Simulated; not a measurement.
## Calculated ¹¹⁹Sn Mössbauer parameters for SnO

Cell: a computed structure from the Materials Project (it need not be an observed phase), ions relaxed with r2SCAN at fixed cell.

```
Sn O
1.0
     3.81370    0.00000    0.00000
     0.00000    3.81370    0.00000
     0.00000    0.00000    4.88691
Sn O
2 2
Direct
  0.00000 0.50000 0.23403
  0.50000 0.00000 0.76597
  0.50000 0.50000 0.00000
  0.00000 0.00000 0.00000
```

Atom numbers follow the list; atoms alike are taken as one site, whose name carries the number of the first.

All values are calculated (DFT, r2SCAN, plane waves and PAW, scalar-relativistic, 500 eV cutoff, Γ-centred 9×9×7 k-points, Fermi–Dirac smearing 0.01 eV), not measured.

Isomer shifts (against SnO₂) follow from the electron density at the nucleus, δ = α(ρ − ρ₀), with α = 0.093 mm s⁻¹ a₀³ and ρ₀ = 183072.84 a₀⁻³ from a line fitted to 8 measured compounds at this level of theory (rms miss 0.14 mm/s). ΔE_Q = ½eQV_zz(1 + η²/3)^½ with Q = -0.132 b for the 23.9 keV state.

Task: What would the ¹¹⁹Sn spectrum's parameters be?

Result: 

```
site  atoms    first shell  ρ − ρ₀ (a₀⁻³)  δ (mm/s)  ΔE_Q (mm/s)     η
  Sn   1, 2  4 O at 2.22 Å           29.3      2.72         1.56  0.00
```

The shift of Sn is typical of Sn(II), and the large splitting points to a stereochemically active lone pair.

Without spin–orbit coupling (the program notes it for Sn) the gradients can shift by some per cent, and by up to a factor of two, as the program warns. With these PAW files V_zz is typically within 2 to 3 % of all-electron values, but misses above 10 % occur on Sn. With a gap of 0.5 eV on this mesh, the gradients can still move by some per cent as the k-mesh gets denser.

The run behind this (4 atoms in its input) took 97 s on one thread of Arm Neoverse N1, with a peak memory of 0.61 GiB. The command was `dft run input.yaml --threads 1 --pin off --max-ram 3072MiB --backend cpu --events-out ev --progress --plain --runs-dir out`. The host was shared, and the program was a development build.
